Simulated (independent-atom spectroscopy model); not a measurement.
# Angle-resolved photoemission from 0.61 nm Ag on GaN

Calculated: angle-resolved photoelectron peak ratio of a uniform film on a substrate, with effective attenuation lengths from TPP-2M inelastic mean free paths (nominal band gaps) corrected for elastic scattering by the single-scattering albedo, Dirac-Hartree-Slater cross sections, magic-angle geometry in the dipole approximation. Angles are from the surface normal. Film Ag (9.87 g/cm³) on GaN (6.15 g/cm³), photon energy 1486.7 eV, peaks Ag 3d5/2 (film) and Ga 2p3/2 (substrate).

Attenuation lengths: 1.29 nm for the film peak in the film, 0.565 nm for the substrate peak in the film and 0.707 nm in the substrate.

The ratio is R = R∞·[1 − exp(−d/(L_f cos θ))]/exp(−d/(L_s cos θ)), with L_f and L_s the first two lengths and R∞ = 1.123 the ratio of the bulk signals, which holds the third.

| emission angle (°) | film/substrate ratio |
| --- | --- |
| 0 | 1.24 |
| 10 | 1.28 |
| 20 | 1.40 |
| 30 | 1.64 |
| 40 | 2.11 |
| 45 | 2.52 |
| 50 | 3.13 |
| 55 | 4.13 |
